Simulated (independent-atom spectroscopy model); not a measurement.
Simulated: angle-resolved photoelectron peak ratio of a uniform film on a substrate, with effective attenuation lengths from TPP-2M inelastic mean free paths (nominal band gaps) corrected for elastic scattering by the single-scattering albedo, Dirac-Hartree-Slater cross sections, magic-angle geometry in the dipole approximation. Angles are from the surface normal. Film Ta (15.65 g/cm³) on SiO₂ (2.2 g/cm³), photon energy 1486.7 eV, peaks Ta 4d5/2 (film) and O 1s (substrate).

Attenuation lengths: 1.53 nm for the film peak in the film, 1.23 nm for the substrate peak in the film and 2.59 nm in the substrate.

**Question.** The model is R = R∞·[1 − exp(−d/(L_f cos θ))]/exp(−d/(L_s cos θ)), with L_f and L_s the lengths of the film and substrate peaks in the film, and R∞ = 2.208 the ratio of the two bulk signals. How thick is the film?

| emission angle (°) | film/substrate ratio |
| --- | --- |
| 0 | 13.5 |
| 10 | 14.0 |
| 20 | 15.7 |
| 30 | 19.5 |
| 40 | 27.5 |
| 45 | 35.0 |
| 50 | 47.7 |
| 55 | 71.3 |

**Answer.** d = 2.5 nm. At normal emission 1 − exp(−d/L_f) = 0.805 and exp(−d/L_s) = 0.132, which gives R ≈ 13.5.
